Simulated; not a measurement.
Cr$_{2}$SO$_{2}$: settings compared

Run with:

```bash
dft run input.yaml --threads 1 --pin off --max-ram 2560MiB --backend cpu --events-out ev --progress --plain --runs-dir out
```

input.yaml:

```yaml
crystal:
  lattice:
    - [1.74198, 3.063212, -0.032853]
    - [-1.735619, 3.059539, -0.019803]
    - [-0.02256, -0.052557, 6.009416]
  atoms:
    - { symbol: Cr, position: [0.321513, 0.345109, 0.303453], spin: -2.7 }
    - { symbol: Cr, position: [0.668183, 0.672108, 0.711044], spin: -2.5 }
    - { symbol: S, position: [0.007792, 0.996539, 0.001332] }
    - { symbol: O, position: [0.345991, 0.334486, 0.658577] }
    - { symbol: O, position: [0.660021, 0.669934, 0.374342] }
kpoints:
  mp_grid: { grid: [6, 6, 3], shift: [0.5, 0.0, 0.0] }
magnetization:
  spin_polarized: true
scf:
  occupations: { method: fermi_dirac }
hamiltonian:
  pseudopotentials: { kind: paw }
  xc: pbe
basis:
  ecutwfc: 420
output:
  forces: true
  stress: true
  eigenvalues: true
```

Origin of the cell: a cell with some sites substituted, so it need not be a known compound.

The smearing width isn't typed, so it takes its default of 0.1 eV.

Output of this run (shortened):

```
Pseudopotentials: kind: paw
Pseudopotential: Cr, paw, valence charge 14, recommended cutoff 420 eV (normal), Cr.paw
Pseudopotential: S, paw, valence charge 6, recommended cutoff 420 eV (normal), S.paw
Pseudopotential: O, paw, valence charge 6, recommended cutoff 420 eV (normal), O.paw
Functional definition: PBE
  exchange = pbe_x(kappa = kappa, mu = beta*pi^2/3)
  correlation = pbe_c(beta = beta)
Crystal: 5 atoms, lattice volume = 63.972 Å³
Basis set: ecut = 420 eV, 1263 PW (Γ), exchange–correlation on 48×48×90 points (8 copies of the dense FFT grid, shifted against one another)
Bands: 31, of which v1, the nominal top of the filled ones, is band 23 counted from 1 (22 counted from 0)
Symmetry: 1 space group operations
Space group: P1 (ITA 1), of the structure as read, at distance tolerance 4.0e-5 Å
[… 9 lines left out …]
Initial density: superposition of atomic densities (chi_scale 0.1, normalization cell, long waves kept (reshape's long-wave potential 0.27 eV rms))
Starting moments: Σ|m| = 5.2 μB on 2 of 5 sites
Functional: x = pbe(κ = 0.804, μ = 0.219515), c = pbe(β = 0.066725)
SCF iter   1: F=—  HF=-8793.425436 eV  Δρ=6.03e-2  dr2=3.61e0  dr2_m=1.58e0  M=-5.999 μB ∫|m|=6.488 μB
SCF iter   2: F=—  HF=-8793.166310 eV  Δρ=4.45e-2  dr2=1.70e0  dr2_m=8.35e-1  M=-6.000 μB ∫|m|=6.531 μB  defer=5
SCF iter   3: F=—  HF=-8793.209047 eV  Δρ=1.90e-2  dr2=4.97e-1  dr2_m=6.48e-2  M=-6.000 μB ∫|m|=6.754 μB  defer=5
SCF iter   4: F=—  HF=-8793.116868 eV  Δρ=3.79e-3  dr2=9.94e-2  dr2_m=2.06e-3  M=-6.000 μB ∫|m|=6.787 μB  defer=7
SCF iter   5: F=—  HF=-8793.113519 eV  Δρ=3.33e-3  dr2=4.68e-2  dr2_m=1.39e-3  M=-6.000 μB ∫|m|=6.810 μB  defer=7
[… 11 lines left out …]
SCF iter  17: F=—  HF=-8792.713246 eV  Δρ=3.60e-4  dr2=4.09e-4  dr2_m=2.81e-5  M=-0.181 μB ∫|m|=6.217 μB
SCF iter  18: F=—  HF=-8793.114396 eV  Δρ=7.28e-5  dr2=4.90e-6  dr2_m=7.07e-7  M=-6.000 μB ∫|m|=6.829 μB
SCF iter  19: F=—  HF=-8793.114396 eV  Δρ=6.23e-5  dr2=2.01e-6  dr2_m=6.33e-7  M=-6.000 μB ∫|m|=6.829 μB
SCF iter  20: F=—  HF=-8793.114396 eV  Δρ=1.04e-5  dr2=8.56e-8  dr2_m=1.77e-8  M=-6.000 μB ∫|m|=6.829 μB
SCF iter  21: F=-8793.114396 eV  HF=-8793.114396 eV  Δρ=7.43e-6  dr2=7.41e-8  dr2_m=6.38e-9  M=-6.000 μB ∫|m|=6.829 μB
SCF 1 converged in 21 iterations: F = -8793.114396 eV  dr2 = 7.41e-8
SCF converged after 21 iterations
Magnetization: -5.9999 μB (20.0000 up, 26.0000 down)
Absolute magnetization: 6.8292 μB (∫|ρ↑−ρ↓|, with the PAW one-centre terms)
Spin contamination: 0.1951 ħ² per cell (⟨S²⟩ above its minimum at these occupations)
Per-site moments (μB) at R_I (Å): [(-2.679702, 0.847271), (-2.537248, 0.834538), (0.203673, 1.095535), (0.088488, 0.836335), (0.086676, 0.834538)]
Free energy (F): -8793.114396 eV
Harris-Foulkes:  -8793.114396 eV  (|F-HF|=3.55e-8)
Internal energy: -8793.026264 eV  (E = F + TS)
E sigma→0 (E₀):  -8793.070330 eV
Entropy (-TS):   -0.088132 eV (-17.626 meV/atom)
Fermi energy:    10.774769 eV
--- Per-component energies (eV) ---
  E_band       = -495.962203
  E_kinetic    = 1131.027285
  E_local      = -4369.065550  (includes V_loc(G=0)·N_el)
  E_nonlocal   = 288.120774
  E_hartree    = 1817.925246
  E_xc         = -518.883505
  E_vxc        = -625.101551  (∫ρ·V_xc dr)
  E_paw        = -3308.820167  (= ΣΔE_a)
  E_vpaw       = -556.793043  (= ΣTr[D̂ρ^β])
  E_aug_tail   = 0.005411  (compensation charges beyond the density's cutoff)
  E_ewald      = -3833.335758
  E_smearing   = -0.088132  (= −TS)
  Σ components = -8793.114396   (vs F -8793.114396, Δ=0.00e0)
--- Forces (eV/Å), atoms counted from 1 ---
  atom   1  Cr     0.033418    -0.009358    -0.807752
  atom   2  Cr     0.040438     0.036276     1.271506
  atom   3  S      0.040655     0.036977     0.400367
  atom   4  O     -0.157707    -0.136415    -1.459108
  atom   5  O      0.043202     0.072524     0.594934
  max |Σ_I F_I| component: 5.35e-5 eV/Å
--- Stress (GPa, compression-positive) ---
       -8.640064      -0.023602       0.183132
       -0.023602     -10.330386       1.387762
        0.183132       1.387763      -5.300966
  P = ⅓ Tr σ = -8.0905 GPa (-80.905 kbar)
```

The same input was run again with these changes:

1. `basis.ecutwfc` 420 → "800 eV"; `accuracy` default → medium
2. `hamiltonian.hubbard` default → { sites: [{ species: Cr, l: d, u_eff: 4.0 }], double_counting: fll }; `scf.occupations.method` fermi_dirac → gaussian; `scf.occupations.width` default → 0.1
3. `crystal.symmetry` default → { detect: false }; `kpoints.mp_grid.grid` [6, 6, 3] → [3, 3, 2]; `scf.eigensolver.kind` default → davidson
4. `scf.algorithm` default → direct_min

```json
{"run": "base", "end": "converged", "SCF iterations": "21", "P (GPa)": "-8.09", "max force component (eV/Å)": "1.459", "moment (μB)": "6.00", "ΔE(σ→0) (meV/atom)": "0"}
{"run": "1", "end": "converged", "SCF iterations": "22", "P (GPa)": "-8.12", "max force component (eV/Å)": "1.461", "moment (μB)": "6.00", "ΔE(σ→0) (meV/atom)": "-3.82"}
{"run": "2", "end": "converged", "SCF iterations": "31", "P (GPa)": "-0.72", "max force component (eV/Å)": "1.432", "moment (μB)": "6.00", "ΔE(σ→0) (meV/atom)": "–"}
{"run": "3", "end": "converged", "SCF iterations": "23", "P (GPa)": "-8.35", "max force component (eV/Å)": "1.408", "moment (μB)": "6.00", "ΔE(σ→0) (meV/atom)": "-8.52"}
{"run": "4", "end": "converged", "SCF iterations": "20", "P (GPa)": "-8.09", "max force component (eV/Å)": "1.459", "moment (μB)": "6.00", "ΔE(σ→0) (meV/atom)": "0.00"}
```

Energies are compared only where functional, datasets, charge and starting cell are the same.

Not properties of the system: run 3 (too coarse or loose: `kpoints.mp_grid.grid` = [3, 3, 2]).

Caveats of the base run: one start, so the magnetic state may not be the lowest; the k mesh is coarse if the cell is a metal.

The base run took 57 s on 1 thread of Arm Neoverse V1 (shared host), peak memory 0.49 GiB, from the program's own first density.
